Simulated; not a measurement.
Input:

MoN:
```
MoN
1.0
    0.00000     2.14599     2.14599
    2.14599     0.00000     2.14599
    2.14599     2.14599     0.00000
Mo N
1 1
Direct
  0.00000   0.00000   0.00000
  0.50000   0.50000   0.50000
```

This is the PBEsol-relaxed structure.

### Question
All from the unnamed program at the PBEsol level (PAW), unless another level is named. Estimate the electronic character.

### Answer
metallic (no gap).

### Question
What about the density of states at the Fermi level?

### Answer
0.84 states/eV per atom (mean over ±0.08 eV).

### Question
Give the formation energy from the elements (no fitted shifts).

### Answer
-0.20 eV/atom.

### Question
Predict the gap with spin–orbit coupling.

### Answer
none (metallic).

Space group Fm-3m (rock salt). The first step of the workflow began from a Materials Project structure, measured or hypothetical; the Crystallography Open Database copy checked does not list it. COD files the formula under space group No. 186, so this cell is another polymorph or a model. Whether it is the stable phase at ambient conditions was not checked. Symmetry was held in the PBEsol relaxation. At this level the phase is mechanically unstable. The run is not spin-polarised. With an odd number of electrons in the cell and no spin polarisation, the count alone makes it a metal. The references are the lowest solids computed at this level, not always the standard phases (solids in place of the gases). Spin–orbit coupling is left out wherever it is not named.

Potentials: the earlier of the program's two PAW sets. The files were generated under PBE; for other functionals the program regenerates the frozen cores, and for LDA and PBEsol the local potential too.
